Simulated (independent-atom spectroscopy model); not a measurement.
# Simulated characterisation of YbZn₁₁

Density 7.602 g/cm³ (from a DFT-relaxed cell); formula mass 892 g/mol; mass fractions Yb 19.4 %, Zn 80.6 %.

**Neutron scattering length density.** Calculated from tabulated bound coherent scattering lengths (real part) and cross sections, with absorption scaled as 1/v; nuclear scattering only.

Wavelength 4.75 Å.

| Property | Result |
| --- | --- |
| Scattering length density | 3.84 × 10⁻⁶ Å⁻² |
| Critical q | 0.0139 Å⁻¹ |
| Absorption coefficient | 0.637 cm⁻¹ |
| Incoherent coefficient | 0.0249 cm⁻¹ |
| N × coherent cross section (no crystal structure) | 0.328 cm⁻¹ |
| 1/e length, absorption and incoherent | 15.1 mm |
| X-ray scattering length density at Cu Kα (rₑNΣf₁, Henke) | 54.3 × 10⁻⁶ Å⁻² |

**Ion backscattering.** Calculated for a thin film: kinematic factor at the mean atomic weight, Rutherford cross section in the laboratory frame with L'Ecuyer screening, area = atoms × cross section. Energy loss, isotope splitting and nuclear resonances are left out, resolution is ideal, and atoms about as light as the ion give no peak.

Conditions: 1 MeV ⁴He ions, scattering angle 150°.

```tsv
energy (keV)	assignment	relative intensity	kinematic factor	cross section (b/sr)
796	Zn	100.0	0.7955	5.27
917	Yb	48.8	0.9173	28.3
```
